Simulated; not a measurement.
Nb2O5 in space group C2/c (No. 15; Nb on 8f, O on 8f, O on 4e, O on 8f) at seven volumes, plane-wave PAW r²SCAN, shape and atoms relaxed at each. One row is withheld.

```tsv
V (Å³/atom)	P (GPa)	gap on the k-mesh (eV)
10.986	?	?
11.348	7.62	3.24
11.710	3.54	3.16
12.072	0.00	3.07
12.434	-3.13	2.98
12.796	-5.90	2.91
13.159	-8.23	2.87
```

Fit the shown pressures and predict the withheld one.

P = (3/2)B₀(x^(7/2) − x^(5/2))[1 + (3/4)(B′ − 4)(x − 1)] with x = (V₀/V)^(2/3). Least squares on the six rows gives V₀ = 12.070 Å³/atom, B₀ = 111 GPa, B′ = 3.48. At V = 10.986, x = 1.0647 and P = 12.29 GPa. The run itself gave 12.25 GPa.

Do the same for the gap.

A parabola in y = ln(V/V₀) gives E_g = 3.06 + (-2.7)y + (4)y² eV; at y = -0.0941 that is 3.36 eV. The run gave 3.29 eV, so the parabola does not carry beyond the fitted volumes: the gap still rises smoothly, but more slowly at the strongest compression.

The workflow started from a Materials Project entry (that database holds measured and hypothetical structures alike); the Crystallography Open Database files this formula in space group No. 15, but the cells were not matched. Its standing as an ambient phase is unchecked. The r²SCAN relaxation kept the symmetry of its start; whether a distortion lowers the energy is not shown. The run is not spin-polarised. Scalar-relativistic: spin–orbit coupling is off unless named, which matters more the heavier the elements.

Potentials: the later of the program's two PAW sets.
